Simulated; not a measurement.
Ni: from a starting cell to a relaxed one

The start is a generated cell, Ni placed in the AFLOW prototype A_tI8_139_h (as in C). A full variable-cell relaxation at zero pressure is run with r2SCAN (plane waves to 500 eV, PAW, scalar-relativistic). The first steps use a coarse 12×12×12 k-mesh.

The start:
```yaml
crystal:
  lattice:
    - [-2.66804, 2.66804, 1.53173]
    - [2.66804, -2.66804, 1.53173]
    - [2.66804, 2.66804, -1.53173]
  atoms:
    - { symbol: Ni, position: [0.17916, 0.17916, 0.35832] }
    - { symbol: Ni, position: [0.82084, 0.17916, 0.00000] }
    - { symbol: Ni, position: [0.17916, 0.82084, 0.00000] }
    - { symbol: Ni, position: [0.82084, 0.82084, 0.64168] }
```
Spin-polarised start, with parallel moments on Ni.

**Question.** How large is the pressure on the unrelaxed cell, and of which sign?

**Answer.** +112 GPa (positive: the cell is compressed).

**Question.** Which atoms feel the largest initial force, and how large is it?

**Answer.** 0.29 eV/Å, on Ni1, Ni2, Ni3, Ni4 (atoms numbered as listed).

**Question.** Does the structure survive the relaxation? Give the final space group.

**Answer.** The space group goes from I4/mmm (No. 139) to Pm-3m (No. 221); the end is simple cubic type, with 1 atom in the primitive magnetic cell.

**Question.** By how much does the energy per atom fall from start to end?

**Answer.** 1.87 eV/atom.

**Question.** How does the volume per atom move from start to end?

**Answer.** +12.3 %, from 10.90 to 12.25 Å³/atom.

**Question.** How do the shortest distances between atoms change?

**Answer.** The closest pairs of elements (up to four, under 3.6 Å), start → end: Ni–Ni 1.87 → 2.31 Å.

**Question.** What band gap does the relaxed structure have at this level?

**Answer.** Zero (metallic).

**Question.** What magnetic moments remain?

**Answer.** Net 0.84 μB/atom, ferromagnetic.

**Question.** Give the final cell and atomic positions.

**Answer.** 
```cif
data_Ni
_chemical_formula_sum 'Ni1'
_space_group_name_H-M_alt 'Pm-3m'
_space_group_IT_number 221
_space_group_name_Hall '-P 4 2 3'
_cell_length_a 2.30506
_cell_length_b 2.30506
_cell_length_c 2.30506
_cell_angle_alpha 90.000
_cell_angle_beta 90.000
_cell_angle_gamma 90.000
loop_
_atom_site_label
_atom_site_type_symbol
_atom_site_symmetry_multiplicity
_atom_site_Wyckoff_symbol
_atom_site_fract_x
_atom_site_fract_y
_atom_site_fract_z
_atom_site_occupancy
Ni1 Ni 1 a 0.00000 0.00000 0.00000 1
```

Final values are on a 20×20×20 k-mesh of the relaxed cell. Spin state reached: ferromagnetic (net 0.84 μB/atom), from parallel starting moments; other spin orders were not run from this start. r2SCAN tends to overstate moments in metals.

The run could not lower the symmetry of its start; a shaken copy of this end point relaxes with r2SCAN to Fm-3m (No. 225), 0.79 eV/atom lower.

The relaxed structure here is a generated cell of Ni: the first start was made by placing the elements on the sites of a structure type, and the end was not matched to a known phase here, so it may be hypothetical. Known forms of Ni include space group No. 225.
